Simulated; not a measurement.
# Settings and field gradients in TiNbSbO₆

Cell: a computed structure from the Materials Project (it need not be an observed phase), atoms as given.

Space group P-1 (No. 2); a = 4.9170, b = 5.6136, c = 8.7339 Å, α = 91.68°, β = 106.32°, γ = 90.65°.

| site | Wyckoff | site symmetry | x | y | z |
| --- | --- | --- | --- | --- | --- |
| Ti | 2i | 1 | 0.9327 | 0.6800 | 0.3482 |
| Nb | 2i | 1 | 0.5872 | 0.8162 | 0.6506 |
| Sb | 2i | 1 | 0.3054 | 0.7439 | 0.0012 |
| O7 | 2i | 1 | 0.6549 | 0.5842 | 0.1376 |
| O8 | 2i | 1 | 0.5197 | 0.9149 | 0.8650 |
| O11 | 2i | 1 | 0.6603 | 0.8444 | 0.4369 |
| O12 | 2i | 1 | 0.2195 | 0.6546 | 0.5601 |
| O15 | 2i | 1 | 0.0942 | 0.9245 | 0.2794 |
| O16 | 2i | 1 | 0.8216 | 0.5656 | 0.7224 |

One atom of each set is listed.

Reference run. Level of theory: DFT, PBE, plane waves and PAW, scalar-relativistic, 420 eV cutoff, Γ-centred 5×4×3 k-points, Fermi–Dirac smearing 0.02 eV.

It gives V_zz (10²¹ V/m²) Sb -31.4 (η 0.34), O7 -7.26 (η 0.81), Nb -4.37 (η 0.85), among others. Each of these runs changes the input as listed (caps on SCF iterations aside):

A. hamiltonian.hubbard: not typed → {sites: [{species: Ti, l: d, u_eff: 2.0}], double_counting: fll}
B. hamiltonian.pseudopotentials: pseudopotentials → pseudopotentialss

Question: How does each run end, and how far do the gradients move?

Answer: 

```
run   Sb V_zz (η)   O7 V_zz (η)   Nb V_zz (η)  largest change of a gradient tensor, all atoms                                        note
  A  -31.5 (0.34)  -7.39 (0.77)  -4.42 (0.85)                                            0.56                                   converged
  B             –             –             –                                               –  refused: unknown field `pseudopotentialss`
```

Run A moves a gradient tensor by up to 0.56, on O15 (V_zz from 1.65 to 1.93). Run B holds a misspelt key.

On the reference run: The largest force is 0.6 eV/Å, so the atoms aren't at the calculated equilibrium and relaxing them would move these values. Without spin–orbit coupling (the program notes it for Nb and Sb) the gradients can shift by some per cent, and by up to a factor of two, as the program warns. With these PAW files V_zz is typically within 2 to 3 % of all-electron values, but misses above 10 % occur on Sb.
